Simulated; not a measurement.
A relaxed cell of Ti (Im-3m (No. 229)), relaxed on a k-mesh at least as fine as the one used below. The numbers are results of PBE (plane waves to 420 eV, PAW, scalar-relativistic), not measurements. Γ-centred k-mesh 7×14×14 on the run's cell (coarser than for final values), Fermi–Dirac smearing 0.05 eV.

```
CELL_PARAMETERS angstrom
     -3.25550     3.25550     3.25550
      1.62775    -1.62775     1.62775
      1.62775     1.62775    -1.62775
ATOMIC_POSITIONS crystal
  Ti 0.00000 0.00000 0.00000
  Ti 0.50000 0.00000 0.00000
```

The atoms are displaced along an unstable phonon of this cell by (Å):

```
atom     ux      uy      uz
----  -----  ------  ------
Ti1   0.000   0.106  -0.106
Ti2   0.000  -0.106   0.106
```

Q: What forces (eV/Å) and pressure result?

A: 
```json
[
 {"atom": "Ti1", "Fx": "0.00", "Fy": "0.20", "Fz": "-0.20"},
 {"atom": "Ti2", "Fx": "0.00", "Fy": "-0.20", "Fz": "0.20"}
]
```

Pressure +0.2 GPa.

Q: Estimate the energy cost of the displacement in the harmonic approximation and compare with the calculation.

A: For a harmonic well ΔE = −½ Σ F·u = -0.042 eV a cell, or -21 meV/atom. The calculated energy relative to the undisplaced cell is -0.04 eV/atom, so anharmonic terms matter at this amplitude.

The undisplaced cell is probably no minimum: from this displacement the run went on to P6₃/mmc (No. 194), 0.11 eV/atom below it.

No spin polarisation in the result.
